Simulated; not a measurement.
IrOs3:
```yaml
crystal:
  lattice:
    - [3.85705, 0.00000, 0.00000]
    - [0.00000, 3.85705, 0.00000]
    - [0.00000, 0.00000, 3.85705]
  atoms:
    - { symbol: Os, position: [0.00000, 0.50000, 0.50000] }
    - { symbol: Os, position: [0.50000, 0.50000, 0.00000] }
    - { symbol: Os, position: [0.50000, 0.00000, 0.50000] }
    - { symbol: Ir, position: [0.00000, 0.00000, 0.00000] }
```

Relaxed with PBE. Special points in fractions of this cell's reciprocal vectors: Γ (0.000, 0.000, 0.000); X (0.000, 0.500, 0.000); M (0.500, 0.500, 0.000); R (0.500, 0.500, 0.500).

**Question.** List the band energies nearest the Fermi level at these points for plane-wave PAW PBE.

**Answer.** In eV from the Fermi level; about four levels below and three above (degenerate sets whole), none deeper than 8.9 eV; … stands for higher levels left out; points with the same levels are listed once.

| k | below | above |
|---|---|---|
| Γ | -3.21 -3.21 -3.21 -0.38 -0.38 | 1.80 1.80 2.05 2.05 2.05 |
| X | -1.22 -0.84 -0.84 -0.84 | 0.41 1.01 2.25 |
| M | -0.77 -0.77 -0.26 -0.23 | 3.47 3.68 … |
| R | -0.45 -0.45 -0.45 -0.33 | 1.73 1.73 1.73 |

Space group Pm-3m (Cu3Au type). The start of the workflow was typed in or built on a structure type; neither database checked (COD, Materials Project) lists it. Its standing as an ambient phase is unchecked. The cell was relaxed with PBE under the symmetry of its start; its stability against distortions is not shown here. The run is not spin-polarised. Scalar-relativistic: spin–orbit coupling is off unless named, which matters more the heavier the elements.

Potentials: the earlier of the program's two PAW sets.
